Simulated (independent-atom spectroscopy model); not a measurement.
Simulated: specular X-ray reflectivity by Parratt recursion with Névot-Croce roughness and Henke factors; no beam divergence or background; θ is the grazing angle of incidence, not 2θ. Photon energy 8047.8 eV (λ = 1.5406 Å).

Task: A film of TiSi₂ lies on SiC (density 3.21 g/cm³, roughness 0.24 nm). What thickness, density and surface roughness give this curve?

(θ (°), log₁₀ R): (0.070, -0.01), (0.090, -0.02), (0.110, -0.02), (0.130, -0.02), (0.150, -0.03), (0.170, -0.04), (0.190, -0.04), (0.210, -0.06), (0.230, -0.07), (0.250, -0.12), (0.270, -0.34), (0.290, -0.76), (0.310, -0.98), (0.330, -1.24), (0.350, -1.34), (0.370, -1.52), (0.390, -1.70), (0.410, -1.76), (0.430, -1.87), (0.450, -2.04), (0.470, -2.13), (0.490, -2.16), (0.510, -2.28), (0.530, -2.42), (0.550, -2.47), (0.570, -2.50), (0.590, -2.61), (0.610, -2.74), (0.630, -2.78), (0.650, -2.80), (0.670, -2.89), (0.690, -3.02), (0.710, -3.07), (0.730, -3.07), (0.750, -3.14), (0.770, -3.27), (0.790, -3.33), (0.810, -3.32), (0.830, -3.37), (0.850, -3.49), (0.870, -3.58), (0.890, -3.57), (0.910, -3.58), (0.930, -3.69), (0.950, -3.81), (0.970, -3.82), (0.990, -3.80), (1.010, -3.88), (1.030, -4.01), (1.050, -4.06), (1.070, -4.03), (1.090, -4.06), (1.110, -4.19), (1.130, -4.29), (1.150, -4.27), (1.170, -4.25), (1.190, -4.36), (1.210, -4.50), (1.230, -4.51), (1.250, -4.46)

Result: The curve was made with thickness 48.8 nm, density 3.46 g/cm³ and roughness 0.7 nm. In a fit the fringe spacing fixes the thickness, the fringe contrast, and the critical angle where the film's is the higher one, the density, and the decay at high angle the roughness. Three successive clear minima on this grid, from 1.05° to 1.23°, give λ/(2Δsin θ) ≈ 49 nm without a refraction correction.
